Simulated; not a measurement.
Crystals of one structure type (wurtzite) and one family of elements, relaxed and computed with an electronic-structure code at the r²SCAN level (PAW).

```json
[
 {"crystal": "BN", "V (Å³/atom)": "5.89", "highest Γ mode, no LO–TO term (cm⁻¹)": "1145"},
 {"crystal": "AlN", "V (Å³/atom)": "10.40", "highest Γ mode, no LO–TO term (cm⁻¹)": "740"},
 {"crystal": "GaN", "V (Å³/atom)": "11.37", "highest Γ mode, no LO–TO term (cm⁻¹)": "?"},
 {"crystal": "BP", "V (Å³/atom)": "11.67", "highest Γ mode, no LO–TO term (cm⁻¹)": "815"},
 {"crystal": "InP", "V (Å³/atom)": "25.77", "highest Γ mode, no LO–TO term (cm⁻¹)": "332"}
]
```

Question: Fit a straight line to ln ω against ln V and predict the withheld value.

Answer: Least squares on the 4 shown rows: ln ω = -0.84 × ln V + (8.602), with a scatter of 10.2 %. For GaN this gives 706. The run itself gave 695, a miss of 1.6 % of that.

Not the usual ambient phase: BN, wurtzite; BP, wurtzite; InP, wurtzite. All cells were relaxed under the symmetry of their starts (and spin orders); stability against distortions was not tested throughout. Scalar-relativistic: spin–orbit coupling is off unless named, which matters more the heavier the elements.

Potentials: the earlier of the program's two PAW sets. The files were generated under PBE; for other functionals the program regenerates the frozen cores, and for LDA and PBEsol the local potential too.
